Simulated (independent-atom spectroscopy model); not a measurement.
# Na₆NiO₄: X-ray fluorescence

Material: Na₆NiO₄, density 3.067 g/cm³ (from a DFT-relaxed cell). Simulated primary fluorescence of a thick homogeneous sample (Sherman equation, xraylib cascade cross sections); no secondary enhancement or detector response. Only a fixed set of main lines is modelled (Kα, Kβ; from Sc Lℓ, Lη, Lα, Lβ1-4,6,15, Lγ1-3; from Gd Mα and Mβ, which are rough), and Siegbahn partners within 80 eV are merged at their weighted mean. Lines under 1 keV or 0.3 % are left out.

Conditions: 15 keV photons, incidence 60°, take-off 40° from the surface.

```
energy (keV)  assignment  relative intensity  depth (μm)
       7.472    Ni Kα1,2               100.0          42
       8.265    Ni Kβ1,3                16.6          51
```

The depth is the 1/e sampling depth of each line in this geometry.

No peak is listed for Na, O: its lines are not excited, lie outside the range or fall under the cut.
